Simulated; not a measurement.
**ThF₃ in the BiF3-type structure**

Level of theory: DFT, LDA, scalar-relativistic, no spin polarisation; plane waves to 420 eV with PAW datasets, 10×10×10 k-mesh, Gaussian smearing of 0.05 eV; PAW files: the program's generated set soft_2.

```
Th F
1.0
     0.00000    2.86529    2.86529
     2.86529    0.00000    2.86529
     2.86529    2.86529    0.00000
Th F
1 3
Direct
  0.00000 0.00000 0.00000
  0.50000 0.50000 0.50000
  0.25000 0.25000 0.25000
  0.75000 0.75000 0.75000
```

The cell came from substitution into a structure type; whether the compound takes it is for experiment to say.

Which orbitals carry the states at the Fermi level, and how many states are there?

Within 0.1 eV of it: Th 5f 83 %, Th 6d 15 % (shares among the projected shells). The Fermi level sits on a steep edge: the density of states is 3.9, 4.8 and 7.2 states/eV per cell at −0.1, 0 and +0.1 eV.

Density of states (tetrahedra, averaged over 0.3 eV; states/eV per cell of 4 atoms; energy in eV from the Fermi level; projections on Löwdin-orthogonalised atomic orbitals, summed over sites):

```tsv
E	total	Th 5f	Th 6d	F 2p	F 2s	Th 7s
-0.40	0.2	0.2	0.0	0.0	0.0	0.0
-0.10	4.0	3.1	0.8	0.0	0.0	0.0
0.20	9.6	7.7	1.4	0.2	0.2	0.0
0.50	5.6	4.5	0.8	0.2	0.1	0.0
0.80	19.4	18.1	0.6	0.4	0.1	0.0
1.10	8.1	6.4	1.1	0.3	0.2	0.0
1.40	6.6	3.4	2.5	0.4	0.1	0.1
1.70	3.6	0.8	2.2	0.3	0.1	0.1
2.00	4.7	0.5	3.4	0.4	0.2	0.1
2.30	4.8	0.3	3.6	0.5	0.1	0.2
2.60	1.3	0.0	1.0	0.1	0.1	0.0
2.90	2.1	0.1	1.5	0.2	0.1	0.1
3.20	1.9	0.0	1.4	0.2	0.1	0.1
3.50	1.6	0.0	1.3	0.2	0.0	0.1
3.80	5.0	0.0	4.2	0.6	0.0	0.0
4.10	2.4	0.0	2.0	0.2	0.0	0.1
```

With 33 valence electrons in the calculation's cell and no magnetic order, the bands, two electrons each, can't all be full or empty: band theory demands a metal. (Only strong correlation, outside this picture, could make a Mott insulator of it.) A formal count (Th⁴⁺, F⁻) leaves 1 electron a formula unit beyond the anions' closed shells. It goes into the bands above the anion p states, which fits the metal found.

Spin–orbit coupling, which matters for such heavy elements, is left out. Spin polarisation wasn't tried.

Time and hardware: the LDA single point behind this (4 atoms in its input) needed 6.5 s of wall time on 4 threads (processor not recorded). The command was `dft run input.yaml --threads 4 --pin off --max-ram 4096MiB --backend cpu --events-out ev --progress --plain --runs-dir out`. The program was a development build.
